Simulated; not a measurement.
YGeO in space group P4/nmm (No. 129; Y on 2c, Ge on 2a, O on 2c), PBEsol (plane waves, PAW), all energies at zero smearing, with the estimated change up to a 700 eV cutoff added, with one set of potentials and settings (totals compare only within such a set). Cell of 6 atoms (2 Y, 2 Ge, 2 O): -17226.150 eV.

```csv
element,reference phase,E (eV/atom)
Y,"P6_3/mmc, 2 atoms in the cell",-3795.0947
Ge,"Fd-3m, 2 atoms in the cell",-4253.5039
O,"C2/m, 4 atoms in the cell, spin-polarised",-558.3609
```

Formation energy per atom, worked out: (-17226.150 − 2×(-3795.0947) − 2×(-4253.5039) − 2×(-558.3609))/6 = -2.038 eV/atom (-197 kJ per mol of atoms), at 0 K, without zero-point energy or fitted corrections.

The start of the workflow was typed in or built on a structure type; neither database checked (COD, Materials Project) lists it. Whether it is the stable phase at ambient conditions was not checked. The cell was relaxed with PBEsol under the symmetry of its start; whether a distortion lowers the energy is not shown. No spin polarisation was allowed. The volume moved by -16 % from the start of the relaxation. The references are the lowest solids computed at this level, not always the standard phases (solids in place of the gases).

Potentials: the earlier of the program's two PAW sets. The files were generated under PBE; for other functionals the program regenerates the frozen cores, and for LDA and PBEsol the local potential too.
